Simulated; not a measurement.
ZrO2:
```
ZrO2
1.0
    5.26790     0.00000     0.00000
    0.00000     5.05752     0.00000
    0.00000     0.00000     5.08330
Zr O
4 8
Direct
  0.96915   0.73386   0.74990
  0.03085   0.26614   0.24990
  0.46915   0.26614   0.74990
  0.53085   0.73386   0.24990
  0.63549   0.93374   0.89465
  0.36451   0.06626   0.39465
  0.13549   0.06626   0.89465
  0.86451   0.93374   0.39465
  0.77126   0.46503   0.99944
  0.22874   0.53497   0.49944
  0.27126   0.53497   0.99944
  0.72874   0.46503   0.49944
```

Relaxed with HSE06. Special points in fractions of this cell's reciprocal vectors: Γ (0.000, 0.000, 0.000); X (0.500, 0.000, 0.000); S (0.500, 0.500, 0.000); Y (0.000, 0.500, 0.000); Z (0.000, 0.000, 0.500); U (0.500, 0.000, 0.500); R (0.500, 0.500, 0.500); T (0.000, 0.500, 0.500).

Task: List the band energies nearest the valence-band maximum at these points for HSE06 in a plane-wave PAW code.

Result: In eV from the valence-band maximum; about four levels below and three above (degenerate sets whole), none deeper than 8.9 eV; points with the same levels are listed once.

```tsv
k	below	above
Γ	-0.78 -0.27 -0.11 0.00	6.13 6.17 6.40
X	-0.69 -0.69 -0.43 -0.43	6.29 6.29 6.68 6.68
S	-0.74 -0.74 -0.48 -0.48	5.87 5.87 6.17 6.17
Y	-0.74 -0.41 -0.19 -0.13	5.57 6.02 6.14
Z	-0.38 -0.38 -0.27 -0.27	5.74 5.74 6.31 6.31
U	-0.73 -0.73 -0.73 -0.73	6.23 6.23 6.23 6.23
R	-0.88 -0.88 -0.88 -0.88	5.76 5.76 5.76 5.76
T	-0.93 -0.93 -0.40 -0.40	5.64 5.64 5.97 5.97
```

Space group Pca2_1. The HSE06 relaxation kept the symmetry of its start. The run is not spin-polarised. The hybrid was solved on a coarse mesh, the path and, where they were found, the r²SCAN edge points; its band edges are the extreme levels among these. Spin–orbit coupling is left out wherever it is not named.

Potentials: the later of the program's two PAW sets.
